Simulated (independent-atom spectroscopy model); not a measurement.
Model calculation of the specular X-ray reflectivity by Parratt recursion with Névot-Croce roughness and Henke factors; no beam divergence or background; θ is the grazing angle of incidence, not 2θ. Photon energy 6930.3 eV (λ = 1.7890 Å).

Q: A film of Ag lies on SrTiO₃ (density 5.12 g/cm³, roughness 0.37 nm). What thickness, density and surface roughness give this curve?

```
θ (°)  log₁₀ R
  0.1    -0.02
 0.15    -0.03
  0.2    -0.04
 0.25    -0.06
  0.3    -0.08
 0.35    -0.10
  0.4    -0.16
 0.45    -0.25
  0.5    -0.37
 0.55    -0.57
  0.6    -0.87
 0.65    -1.30
  0.7    -1.83
 0.75    -2.09
  0.8    -1.95
 0.85    -1.84
  0.9    -1.84
 0.95    -1.93
    1    -2.10
 1.05    -2.35
  1.1    -2.70
 1.15    -3.07
  1.2    -3.14
 1.25    -2.95
  1.3    -2.80
 1.35    -2.74
  1.4    -2.76
 1.45    -2.85
  1.5    -3.01
 1.55    -3.26
  1.6    -3.59
 1.65    -3.90
  1.7    -3.88
 1.75    -3.67
  1.8    -3.51
 1.85    -3.44
  1.9    -3.45
 1.95    -3.52
    2    -3.66
 2.05    -3.89
  2.1    -4.19
 2.15    -4.50
  2.2    -4.54
 2.25    -4.33
  2.3    -4.16
 2.35    -4.06
  2.4    -4.05
 2.45    -4.10
  2.5    -4.21
 2.55    -4.41
  2.6    -4.68
 2.65    -5.00
  2.7    -5.14
 2.75    -4.97
  2.8    -4.78
 2.85    -4.66
  2.9    -4.61
 2.95    -4.64
    3    -4.73
 3.05    -4.89
```

A: The curve was made with thickness 9.73 nm, density 10.22 g/cm³ and roughness 0.35 nm. In a fit the fringe spacing fixes the thickness, the fringe contrast, and the critical angle where the film's is the higher one, the density, and the decay at high angle the roughness. Three successive clear minima on this grid, from 1.65° to 2.7°, give λ/(2Δsin θ) ≈ 9.8 nm without a refraction correction.
